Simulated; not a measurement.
NaInSe2:
```
NaInSe2
1.0
    2.01879     1.16555     7.05685
   -2.01879     1.16555     7.05685
    0.00000    -2.33110     7.05685
Na In Se
1 1 2
Direct
  0.50000   0.50000   0.50000
  0.00000   0.00000   0.00000
  0.74023   0.74023   0.74023
  0.25977   0.25977   0.25977
```

Relaxed with PBE. Special points in fractions of this cell's reciprocal vectors: Γ (0.000, 0.000, 0.000); T (0.500, 0.500, 0.500); H2 (0.815, 0.185, 0.500); H0 (0.500, -0.185, 0.185); L (0.500, 0.000, 0.000); S0 (0.342, -0.342, 0.000); S2 (0.658, 0.000, 0.342); F (0.500, 0.000, 0.500).

Question: List the band energies nearest the valence-band maximum at these points for PBE in a plane-wave PAW code.

Answer: In eV from the valence-band maximum; about four levels below and three above (degenerate sets whole), none deeper than 8.9 eV; points with the same levels are listed once.

```
k                     below                above
--  -----------------------  -------------------
Γ   -0.31 -0.31 -0.15 -0.15  0.98 3.37 5.44 5.44
T   -0.38 -0.38 -0.07 -0.07  2.32 3.36 5.50 5.50
H2  -2.89 -2.40 -0.85 -0.79       2.27 4.59 5.79
L   -2.02 -1.68 -1.10 -0.36       1.68 4.21 5.82
S0  -2.99 -2.44 -0.87 -0.79       2.30 4.89 5.44
F   -1.75 -1.73 -0.40 -0.23       1.04 3.68 5.02
```

Space group R-3m. The first step of the workflow began from a Materials Project structure, measured or hypothetical; the Crystallography Open Database files this formula in space group No. 166, but the cells were not matched. Whether it is the stable phase at ambient conditions was not checked. Symmetry was held in the PBE relaxation; its stability against distortions is not shown here. Scalar-relativistic: spin–orbit coupling is off unless named, which matters more the heavier the elements.

Potentials: the later of the program's two PAW sets.
